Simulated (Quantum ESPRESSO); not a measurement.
Field gradients of MgCl2 from a PBE PAW density (pw.x of a modified build of Quantum ESPRESSO, JTH datasets) with the all-electron reconstruction of Petrilli and co-workers, 25 Ha, k-mesh 7×7×4 through Γ:

```
CELL_PARAMETERS angstrom
      3.62612     0.00000     0.00000
     -1.81306     3.14031     0.00000
      0.00000     0.00000     6.01674
ATOMIC_POSITIONS crystal
  Mg 0.00000 0.00000 0.00000
  Cl 0.33333 0.66667 0.22994
  Cl 0.66667 0.33333 0.77006
```
The cell was made here from a computed Materials Project entry: strained by +1 % along the unique axis and by -0.5 % across it, atoms relaxed (PBE without dispersion, pw.x of Quantum ESPRESSO, symmetry kept). The parent is MgCl2 in P-3m1; whether this form has been observed was not checked. Stability against distortions was not tested. The layers lie 3.2 Å apart; this gap hangs on dispersion, and neither it nor the stacking was checked against the measured crystal.

Vzz is the sum of three terms, each taken along its main axis: the smooth valence density, the ions (nucleus and frozen core) with the augmentation charges of all other spheres, and the all-electron minus smooth density in the atom's own sphere. The split hangs on the datasets.  Cores are frozen. Against all-electron runs on small test molecules, this scheme's |Vzz| missed by −3 to −9 % on Cl. Mg had no test against all-electron runs.

| site | smooth valence density | ions and other spheres | own sphere | Vzz (a.u.) |
|---|---|---|---|---|
| Mg (atom 1) | 0.116 | -0.115 | (withheld) | (withheld) |
| Cl (atoms 2, 3) | 0.007 | -0.018 | (withheld) | (withheld) |

Problem. Some entries are withheld; supply them.

Solution. 
- Mg (atom 1), own sphere: 0.029
- Mg (atom 1), Vzz (a.u.): 0.030
- Cl (atoms 2, 3), own sphere: -0.187
- Cl (atoms 2, 3), Vzz (a.u.): -0.197
